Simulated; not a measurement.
AgI (rock salt, Fm-3m), PBEsol (plane waves, PAW), all energies at zero smearing, with the estimated change up to a 700 eV cutoff added, with one set of potentials and settings (totals compare only within such a set). Cell of 2 atoms (1 Ag, 1 I): -14954.976 eV.

| element | reference phase | E (eV/atom) |
|---|---|---|
| Ag | P6_3/mmc, 4 atoms in the cell | -7522.3024 |
| I | Cmce, 4 atoms in the cell | -7432.3869 |

Formation energy per atom, worked out: (-14954.976 − 1×(-7522.3024) − 1×(-7432.3869))/2 = -0.144 eV/atom (-14 kJ per mol of atoms), at 0 K, without zero-point energy or fitted corrections.

This is a known high-pressure phase of the composition, computed here at zero pressure and temperature. Symmetry was held in the PBEsol relaxation; whether a distortion lowers the energy is not shown. No spin polarisation was allowed. The references are the lowest solids computed at this level, not always the standard phases. Spin–orbit coupling is left out wherever it is not named.

Potentials: the earlier of the program's two PAW sets. The files were generated under PBE; for other functionals the program regenerates the frozen cores, and for LDA and PBEsol the local potential too.
